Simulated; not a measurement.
YB:
```
YB
1.0
    3.29170     0.00000     0.00000
   -1.64585     2.85070     0.00000
    0.00000     0.00000    34.00000
B Y
2 2
Direct
  0.33333   0.66667   0.50000
  0.66667   0.33333   0.50000
  0.00000   0.00000   0.55527
  0.00000   0.00000   0.44473
```
The layer is periodic in x and y and isolated along z.

Relaxed with PBE.

**Question.** Decompose the optical modes at Γ and say which are infrared and Raman allowed.

**Answer.** Point group 6/mmm: A1g + A2u + B1g + E1g + E1u + E2g. Infrared: A2u, E1u. Raman: A1g, E1g, E2g.

**Question.** Assign frequencies (DFPT, PBE in a plane-wave PAW code).

**Answer.** E1g 126, A1g 171, E1u 335, A2u 404, B1g 521, E2g 659 cm⁻¹.

Space group P6/mmm (hexagonal MBene M2B2-type). The layer was typed in or built on a layer type; whether it exists free-standing was not checked. The cell was relaxed with PBE under the symmetry of its start; whether a distortion lowers the energy is not shown. The run is not spin-polarised. As this level gives no gap, phonon frequencies hold no LO–TO term and depend on the k-mesh and smearing (Fermi–Dirac, 0.1 eV here).

Potentials: the later of the program's two PAW sets.
